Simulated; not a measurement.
Al₂Te₃:
```
CELL_PARAMETERS angstrom
      4.08747     0.00000     0.00000
     -2.04373     3.53985     0.00000
      0.00000     0.00000    40.00000
ATOMIC_POSITIONS crystal
  Te 0.66667 0.33333 0.41454
  Al 0.00000 0.00000 0.44555
  Te 0.00000 0.00000 0.50900
  Al 0.33333 0.66667 0.55138
  Te 0.66667 0.33333 0.58546
```
Free-standing layer in the xy plane with vacuum along z and no interaction between images.

Relaxed with r²SCAN+D4. Independent particles, no excitons; A = (ω/c) L ε₂ for a thin sheet at normal incidence, 0.1 eV broadening, 12×12 k-mesh. This formula is the weak-absorption limit: it leaves out the sheet's own screening of the light and so overstates the true absorbance where A reaches tens of percent.

**Question.** Tabulate the absorbance from DFT-r²SCAN+D4 with PAW potentials.

**Answer.** 

| E (eV) | A xx (%) |
|---|---|
| 0.2 | 0.0 |
| 0.4 | 0.0 |
| 0.6 | 0.0 |
| 0.8 | 0.0 |
| 1.0 | 0.0 |
| 1.2 | 0.0 |
| 1.4 | 0.0 |
| 1.6 | 0.1 |
| 1.8 | 0.3 |
| 2.0 | 0.7 |
| 2.2 | 1.5 |
| 2.4 | 1.9 |
| 2.6 | 1.6 |
| 2.8 | 3.0 |
| 3.0 | 9.4 |
| 3.2 | 9.6 |
| 3.4 | 22.6 |
| 3.6 | 19.8 |
| 3.8 | 20.0 |
| 4.0 | 24.7 |
| 4.2 | 27.4 |
| 4.4 | 42.2 |
| 4.6 | 37.1 |
| 4.8 | 33.5 |
| 5.0 | 36.1 |
| 5.2 | 34.0 |
| 5.4 | 43.8 |
| 5.6 | 39.5 |
| 5.8 | 32.3 |
| 6.0 | 36.5 |
| 6.2 | 29.3 |
| 6.4 | 23.8 |
| 6.6 | 23.6 |
| 6.8 | 23.1 |
| 7.0 | 21.7 |
| 7.2 | 20.4 |
| 7.4 | 20.8 |
| 7.6 | 18.9 |
| 7.8 | 15.1 |
| 8.0 | 14.4 |

Space group P3m1 (polar In2Se3 (zinc-blende-like)-type). The layer was typed in or built on a layer type; whether it exists free-standing was not checked. The cell was relaxed with r²SCAN+D4 under the symmetry of its start; its stability against distortions is not shown here. Scalar-relativistic: spin–orbit coupling is off unless named, which matters more the heavier the elements.

Potentials: the later of the program's two PAW sets.
